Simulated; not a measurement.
Consider the following.

BeCl$_{2}$:
```yaml
crystal:
  lattice:
    - [-2.51550, 4.70001, 2.56332]
    - [2.51550, -4.70001, 2.56332]
    - [2.51550, 4.70001, -2.56332]
  atoms:
    - { symbol: Be, position: [0.25000, 0.25000, 0.00000] }
    - { symbol: Be, position: [0.75000, 0.75000, 0.00000] }
    - { symbol: Cl, position: [0.61604, 0.28343, 0.89947] }
    - { symbol: Cl, position: [0.38396, 0.71657, 0.10053] }
    - { symbol: Cl, position: [0.88396, 0.78343, 0.66740] }
    - { symbol: Cl, position: [0.11604, 0.21657, 0.33260] }
```

This is the LDA-relaxed structure. Cartesian axes are those of the cell as given.

Problem. All from the unnamed program at the LDA level (PAW), unless another level is named. Estimate the Bader charges.

Solution. Be +1.66, Cl -0.83 e.

Problem. Give the electronic dielectric constant ε∞ (DFPT).

Solution. 2.77 (xx), 2.80 (yy), 3.10 (zz).

Problem. Predict the Born charges (a third of the trace).

Solution. Be +1.60, Cl -0.80 e.

Space group Ibam. The first step of the workflow began from a Materials Project structure, measured or hypothetical; the Crystallography Open Database files this formula in space group No. 72, but the cells were not matched. Whether it is the stable phase at ambient conditions was not checked. The LDA relaxation kept the symmetry of its start; whether a distortion lowers the energy is not shown. A crystal of weakly bound chains computed without a dispersion correction: the cell and the soft elastic constants depend strongly on that.

Potentials: the later of the program's two PAW sets.
